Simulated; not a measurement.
An input:

Input:
```yaml
crystal:
  lattice:
    - [2.9094659258, 0.0, 0.0]
    - [-1.4547329629, 2.5196714032, 0.0]
    - [0.0, 0.0, 40.0]
  periodic: [true, true, false]
  atoms:
    - { symbol: N, position: [0.3333333333, 0.6666666667, 0.4124504157] }
    - { symbol: Si, position: [0.6666666667, 0.3333333333, 0.4251515922] }
    - { symbol: N, position: [0.6666666667, 0.3333333333, 0.4688455703] }
    - { symbol: Mo, position: [0.0, 0.0, 0.5] }
    - { symbol: N, position: [0.6666666667, 0.3333333333, 0.5311544297] }
    - { symbol: Si, position: [0.6666666667, 0.3333333333, 0.5748484078] }
    - { symbol: N, position: [0.3333333333, 0.6666666667, 0.5875495843] }
kpoints:
  mp_grid: { grid: [12, 12, 1] }
basis: { xc_grid: 2 }
hamiltonian:
  xc: pbe
  pseudopotentials: { paw: { folder: ./paw }, kind: paw }
scf:
  occupations: { method: fixed }
output:
  optics: { e_range: [0.0, 10.0], de: 0.05, sigma: 0.1, bands: { spectra_wanted_up_to: 8 eV } }
```

Problem. How many symmetry operations and irreducible k-points will the run report?

Solution. 12 operations, 19 of 144 k-points.

Problem. With a cutoff of 420 eV, how many plane waves at Γ?

Solution. 5653.

It took around 80 core-seconds (rough) on shared server cores.

Space group P-6m2 (MA2Z4 (prismatic core, outer Z over the empty site)-type). The layer was typed in or built on a layer type; whether it exists free-standing was not checked. The PBE relaxation kept the symmetry of its start; its stability against distortions is not shown here. The run is not spin-polarised. Scalar-relativistic: spin–orbit coupling is off unless named, which matters more the heavier the elements.

Potentials: the earlier of the program's two PAW sets.

The program is a plane-wave DFT code.
